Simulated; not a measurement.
A run. Input:

Input:
```yaml
crystal:
  lattice:
    - [5.5625843615, 0.0, 0.0]
    - [-2.7812921807, 4.8173393677, 0.0]
    - [0.0, 0.0, 2.916310646]
  atoms:
    - { symbol: Eu, position: [0.0, 0.0, 0.0], spin: 6.91 }
    - { symbol: Rh, position: [0.5, 0.0, 0.5], spin: 0.0 }
    - { symbol: Rh, position: [0.5, 0.5, 0.5], spin: 0.0 }
    - { symbol: Rh, position: [0.0, 0.5, 0.5], spin: 0.0 }
    - { symbol: B, position: [0.3333333333, 0.6666666667, 0.0], spin: 0.0 }
    - { symbol: B, position: [0.6666666667, 0.3333333333, 0.0], spin: 0.0 }
kpoints:
  mp_grid: { grid: [9, 9, 14] }
basis: { xc_grid: 2, fft_grid_basis: typed }
hamiltonian:
  xc: pbesol
  pseudopotentials: { kind: paw }
magnetization: { spin_polarized: true }
scf:
  occupations: { method: gaussian, width: 0.05 }
checkpoint: { read: metal.run }
output: { write_density: true, elf: true, volumetric_format: npy }
```

Output (shortened):

```
Pseudopotential: Eu, paw, valence charge 17
Pseudopotential: Rh, paw, valence charge 17
Pseudopotential: B, paw, valence charge 3
Functional definition: PBEsol
Crystal: 6 atoms, lattice volume = 78.148 Å³
Basis set: ecut = 420 eV, 1557 PW (Γ), exchange–correlation on 80×80×40 points (8 copies of the dense FFT grid, shifted against one another)
Bands: 49, of which v1, the nominal top of the filled ones, is band 37 counted from 1 (36 counted from 0)
Symmetry: 24 space group operations
Space group: P6/mmm (ITA 191), of the structure as read, at distance tolerance 4.3e-5 Å
k-points: 96 of 1134
Stability of the state it starts from, as read at its close in the collinear treatment …
Starting moments: Σ|m| = 6.91 μB on 1 of 6 sites; this step starts from the density that it was given
iter 1 solved again at ethr=2.47e-7 eV; its pass at ethr=3.10e-3 eV (dr2=1.82e-4 eV) is discarded
SCF iter   1: F=—  HF=-27989.969374 eV  |F-HF|=—  |Δ(HF+E_count)|=         —  Δρ=2.40e-6 (↑2.40e-6 ↓6.26e-7)  dr2=6.71e-9  dr2_m=1.02e-9  M=6.862 μB ∫|m|=7.010 μB  β_m=0.30  ethr=2.47e-7  ⟨swp⟩=3.1  Hψ=59999  notcnv=0
preconditioner: auto → Kerker (q_TF=auto, 2.704 Å⁻¹)
spin=Collinear: Kerker preconditioning applied to the charge; magnetization (m = ρ↑ − ρ↓) channel mixes plain (no charge-response kernel on spin).
SCF iter   2: F=—  HF=-27989.969374 eV  |F-HF|=—  |Δ(HF+E_count)|=   2.92e-7  Δρ=8.22e-6 (↑8.22e-6 ↓7.11e-7)  dr2=5.64e-8  dr2_m=1.21e-8  M=6.862 μB ∫|m|=7.010 μB  β_m=0.30  ethr=9.06e-12  ⟨swp⟩=7.6  Hψ=41851  notcnv=0
SCF iter   3: F=-27989.969374 eV  HF=-27989.969374 eV  |F-HF|=3.77e-9  |Δ(HF+E_count)|=   2.68e-9  Δρ=1.95e-6 (↑1.95e-6 ↓2.06e-7)  dr2=3.43e-9  dr2_m=6.83e-10  M=6.862 μB ∫|m|=7.010 μB  ethr=9.06e-12  ⟨swp⟩=1.1  Hψ=20318  notcnv=0
SCF 1 converged in 3 iterations: F = -27989.969374 eV  dr2 = 3.43e-9
SCF converged after 3 iterations
Magnetization: 6.8623 μB (40.4312 up, 33.5688 down)
Absolute magnetization: 7.0049 μB (∫|ρ↑−ρ↓|, with the PAW one-centre terms)
Spin contamination: 0.0735 ħ² per cell (⟨S²⟩ above its minimum at these occupations)
Per-site moments (μB) at R_I (Å): [(6.6335816644560195, 1.202978141475), (-0.006301735759064611, 0.8947300607962899), (-0.006301735759065664, 0.8947300607962901), (-0.006301735759065311, 0.8947300607962899), (-0.008716535485029889, 0.8947300607962899), …
Free energy (F): -27989.969374 eV
Harris-Foulkes:  -27989.969374 eV  (|F-HF|=3.77e-9)
Internal energy: -27989.965294 eV  (E = F + TS)
E sigma→0 (E₀):  -27989.967334 eV
Entropy (-TS):   -0.004079 eV (-0.680 meV/atom)
Fermi energy:    18.843787 eV
--- Per-component energies (eV) ---
  E_band       = -253.510905
  E_kinetic    = 2182.070348
  E_local      = -7038.493542  (includes V_loc(G=0)·N_el)
  E_nonlocal   = 1553.946924
  E_hartree    = 2603.578671
  E_xc         = -909.303995
  E_vxc        = -1122.446031  (∫ρ·V_xc dr)
  E_paw        = -17003.360610  (= ΣΔE_a)
  E_vpaw       = -1035.749335  (= ΣTr[D̂ρ^β])
  E_aug_tail   = 0.002402  (compensation charges beyond the density's cutoff)
  E_ewald      = -9379.850345
  E_core_change = 1.444852  (= ΣΔE_core)
  E_smearing   = -0.004079  (= −TS)
  E_closure    = 0.000000  (closes the sum)
  Σ components = -27989.969374   (vs F -27989.969374, Δ=0.00e0)
  [band-id]    e_kinetic+e_local+e_nonlocal+2·e_hartree+e_vxc+e_vpaw+e_augmentation_tail = -253.511891   (vs E_band -253.510905, Δ=-9.87e-4)
--- Band table (eV; the first three rows and the last of 192) ---
  k-point 0 ↑: bands = ["-59.9587", "-59.9196", "-59.9196", "-28.3448", "-28.0157", "-28.0157", "-27.9064", "-27.8608", "-27.8608", "-27.6014", "-27.6014", "-27.4853", "-22.3479", "-1.0639", "-1.0639", "0.0395", "7.9064", "12.1725", "12.1725", "12.2177", …
  k-point 1 ↑: bands = ["-59.9580", "-59.9190", "-59.9190", "-28.3436", "-28.0147", "-28.0147", "-27.9159", "-27.8698", "-27.8698", "-27.6006", "-27.6006", "-27.4846", "-22.3323", "-1.0469", "-1.0469", "-0.1183", "7.9998", "11.8769", "12.2860", "12.2860", …
  k-point 2 ↑: bands = ["-59.9561", "-59.9170", "-59.9170", "-28.3403", "-28.0118", "-28.0118", "-27.9426", "-27.8951", "-27.8951", "-27.5981", "-27.5981", "-27.4825", "-22.2884", "-0.9985", "-0.9985", "-0.5398", "8.2720", "11.2965", "12.6117", "12.6117", …
  k-point 95 ↓: bands = ["-59.9295", "-59.9295", "-59.9101", "-28.1543", "-28.1543", "-28.0598", "-28.0598", "-28.0325", "-27.9741", "-27.6297", "-27.5568", "-27.5568", "-19.0144", "-0.4572", "1.5466", "1.5466", "10.5445", "10.5445", "12.6291", "12.6291", …
```

Cost: around 60 core-seconds (rough) on shared cores.

The workflow started from an entry of the Crystallography Open Database (COD). Whether it is the stable phase at ambient conditions was not checked. Symmetry was held in the PBEsol relaxation; its stability against distortions is not shown here. The final state is ferromagnetic, the only order run, not a proven ground state. The 4f shell is in the valence, and the state reached may lie above the lowest one. No Hubbard U is applied. Spin–orbit coupling is left out wherever it is not named.

Potentials: the later of the program's two PAW sets.

The program is a plane-wave DFT code.
